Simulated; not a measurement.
The relaxed structure here is a generated cell of NbP: the first start was made by a random draw of sites in a space group, and the end was not matched to a known phase here, so it may be hypothetical.

One stationary structure of NbP. All values below come from PBEsol (plane waves to 420 eV, PAW, scalar-relativistic).

```xyz
2
Lattice="3.2916 0.0000 0.0000 -1.6458 2.8506 0.0000 0.0000 0.0000 3.3225" Properties=species:S:1:pos:R:3 pbc="T T T"
Nb     0.0000     1.9004     0.0000
P      1.6458     0.9502     1.6612
```

Problem. Find the space group and the Wyckoff positions (tolerance 0.01 Å).

Solution. Space group P-6m2 (No. 187); a = b = 3.292 Å, c = 3.322 Å, α = β = 90.00°, γ = 120.00°

```csv
atom,site,symmetry,x,y,z
Nb,1c,-6m2,0.3333,0.6667,0.0000
P,1f,-6m2,0.6667,0.3333,0.5000
```

This is the AFLOW prototype AB_hP2_187_d_a (B_h, as in WC).

Problem. Give the shortest distances between elements (the closest pairs, up to four, under 3.6 Å).

Solution. Nb–P 2.52 Å; Nb–Nb 3.29 Å; P–P 3.29 Å.

The volume per atom is 15.59 Å³ and the density is 6.60 g/cm³. The band gap comes out as no gap (metallic) and the density of states at the Fermi level is about 0.21 states/eV/atom (0.05 eV Fermi–Dirac broadening, 16×16×14 k-mesh).

The run was made without spin polarisation, so magnetic order was not tested.

The run could not lose the symmetry of its start; a randomly shaken copy of 4 atoms returns to this structure.
